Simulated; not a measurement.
K₂HfF₆:
```yaml
crystal:
  lattice:
    - [0.00000, 4.09824, 4.09824]
    - [4.09824, 0.00000, 4.09824]
    - [4.09824, 4.09824, 0.00000]
  atoms:
    - { symbol: K, position: [0.25000, 0.25000, 0.25000] }
    - { symbol: K, position: [0.75000, 0.75000, 0.75000] }
    - { symbol: Hf, position: [0.00000, 0.00000, 0.00000] }
    - { symbol: F, position: [0.75917, 0.24083, 0.75917] }
    - { symbol: F, position: [0.24083, 0.75917, 0.24083] }
    - { symbol: F, position: [0.75917, 0.24083, 0.24083] }
    - { symbol: F, position: [0.24083, 0.75917, 0.75917] }
    - { symbol: F, position: [0.75917, 0.75917, 0.24083] }
    - { symbol: F, position: [0.24083, 0.24083, 0.75917] }
```

This is the LDA-relaxed structure.

Task: All from the unnamed program at the LDA level (PAW), unless another level is named. Give the Born charges (a third of the trace).

Result: K +1.19, Hf +4.05, F -1.07 e.

Task: Give the electronic dielectric constant ε∞ (DFPT).

Result: 2.18.

Space group Fm-3m. The workflow started from a Materials Project entry (that database holds measured and hypothetical structures alike); the Crystallography Open Database copy checked does not list it. Its standing as an ambient phase is unchecked. The LDA relaxation kept the symmetry of its start. At this level the phase is dynamically unstable (imaginary phonons). No spin polarisation was allowed. Spin–orbit coupling is left out wherever it is not named.

Potentials: the later of the program's two PAW sets.
